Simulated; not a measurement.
MnF₂:
```yaml
crystal:
  lattice:
    - [3.43200, -3.43200, 0.00000]
    - [3.43200, 3.43200, 0.00000]
    - [0.00000, 0.00000, 3.27309]
  atoms:
    - { symbol: Mn, position: [0.50000, 0.50000, 0.50000] }
    - { symbol: Mn, position: [0.00000, 0.00000, 0.00000] }
    - { symbol: F, position: [0.30309, 0.30309, 0.00000] }
    - { symbol: F, position: [0.69691, 0.69691, 0.00000] }
    - { symbol: F, position: [0.19691, 0.80309, 0.50000] }
    - { symbol: F, position: [0.80309, 0.19691, 0.50000] }
```

Relaxed with DFT-PBEsol with PAW potentials. The run started spin-polarised and ended antiferromagnetic. Indices refer to the conventional cell of P4_2/mnm, a = 4.854 Å, b = 4.854 Å, c = 3.273 Å, α = 90.00°, β = 90.00°, γ = 90.00°.

Problem. Simulate the powder diffraction pattern (Co Kα, λ = 1.79026 Å; lines above 1 %) up to 2θ = 90°.

Solution. Simulated powder pattern, Co Kα, λ = 1.79026 Å (kinematic, ideal powder, no thermal factors, no anomalous dispersion; the 30 strongest lines at most, above 1 %, up to 2θ = 90°):

| 2θ (°) | d (Å) | I/Imax (%) | hkl |
|---|---|---|---|
| 30.24 | 3.432 | 100 | (110) |
| 38.52 | 2.714 | 52 | (101) |
| 43.29 | 2.427 | 6.4 | (200) |
| 44.41 | 2.369 | 23 | (111) |
| 48.71 | 2.171 | 7.2 | (210) |
| 59.32 | 1.809 | 65 | (211) |
| 62.88 | 1.716 | 19 | (220) |
| 66.32 | 1.637 | 11 | (002) |
| 71.35 | 1.535 | 9.2 | (310) |
| 74.60 | 1.477 | 13 | (112) |
| 76.22 | 1.450 | 25 | (301) |
| 80.20 | 1.390 | 1.8 | (311) |
| 82.56 | 1.357 | 2.5 | (202) |
| 86.47 | 1.307 | 1.9 | (212) |

The PBEsol relaxation kept the symmetry of its start, as lowered by the spin order; of distortions, only those at the zone centre were tested. Magnetic state: antiferromagnetic, chosen from 5 collinear starts compared on coarse meshes (ties went to the first, and starts can fall back to one state), not a proven ground state. No Hubbard U is applied. Point labels and valley counts follow the cell and symmetry of the run, lower than the named group.

Potentials: the later of the program's two PAW sets.
